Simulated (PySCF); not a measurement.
HClGe (SMILES [Cl][GeH]): values from several kinds of calculation

**Molecular properties.** Dipole moment: 1.75 D (B3LYP/def2-TZVPD, PySCF) [1]. Dipole moment: 1.85 D (CAM-B3LYP/def2-TZVPD, PySCF) [1]. Highest occupied level: -7.02 eV (B3LYP/def2-TZVPD, PySCF) [1]. Highest occupied level: -8.48 eV (CAM-B3LYP/def2-TZVPD, PySCF) [1]. Mean static polarisability: 49.4 bohr³ (B3LYP/def2-TZVPD, PySCF) [1]. Mean static polarisability: 48.6 bohr³ (CAM-B3LYP/def2-TZVPD, PySCF) [1]. Orbital gap: 3.70 eV (B3LYP/def2-TZVPD, PySCF) [1]. Orbital gap: 6.42 eV (CAM-B3LYP/def2-TZVPD, PySCF) [1].

[1] gas phase, geometry ωB97X-D3(BJ)/def2-TZVP.

Read each number with its level of theory.
